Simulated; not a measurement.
Task: TiTe₂ (CdI2 type, space group No. 164) is relaxed with DFT-PBE with PAW potentials. What lattice parameters of the conventional cell result?

Result: a = 3.771 Å, c = 6.890 Å.

Task: Give the free coordinates with the occupied sites.

Result: In one choice of origin and axes:

```json
[
 {"atom": "Ti", "site": "1a", "symmetry": "-3m.", "x": "0.0000", "y": "0.0000", "z": "0.0000"},
 {"atom": "Te", "site": "2d", "symmetry": "3m.", "x": "0.3333", "y": "0.6667", "z": "0.2510"}
]
```

Task: Is it a metal or does it have a gap at this level?

Result: No gap at this level.

Space group P-3m1 (CdI2 type). The PBE relaxation kept the symmetry of its start. The run is not spin-polarised. A crystal of weakly bound layers computed without a dispersion correction: the cell and the soft elastic constants depend strongly on that. Spin–orbit coupling is left out wherever it is not named.

Potentials: the earlier of the program's two PAW sets.
